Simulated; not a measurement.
Crystals of one structure type (Cu3Au type), relaxed and computed with PBE (plane waves, PAW).

```csv
crystal,a (Å),ΔH_f (eV/atom),B₀ by P(V) fit (GPa),spin order and moments (μB),K_Hill (GPa),Θ_D (K)
ScAl3,4.105,-0.45,86.1,not spin-polarised,86.7,611
AlNi3,(withheld),(withheld),(withheld),(withheld),(withheld),(withheld)
SiNi3,3.506,-0.46,213,moments vanished,214,556
FeNi3,3.544,-0.09,196,ferromagnetic; net 1.20 per atom; largest site about 3.0,195,497
```

What belongs in the gaps?


- AlNi3, a (Å): 3.567
- AlNi3, ΔH_f (eV/atom): -0.43
- AlNi3, B₀ by P(V) fit (GPa): 182
- AlNi3, spin order and moments (μB): ferromagnetic; net 0.19 per atom; largest site about 0.3
- AlNi3, K_Hill (GPa): 181
- AlNi3, Θ_D (K): 496

Spin orders computed, not proven ground states: AlNi3, Cu3Au type ferromagnetic; FeNi3, Cu3Au type ferromagnetic. Began spin-polarised and lost the moments: SiNi3, Cu3Au type. All cells were relaxed under the symmetry of their starts (and spin orders); stability against distortions was not tested throughout. Rows with no word on spin ran without spin polarisation.

Potentials: the later of the program's two PAW sets.

Formation energies count from the lowest solids of the elements computed at the same level, not from gases.
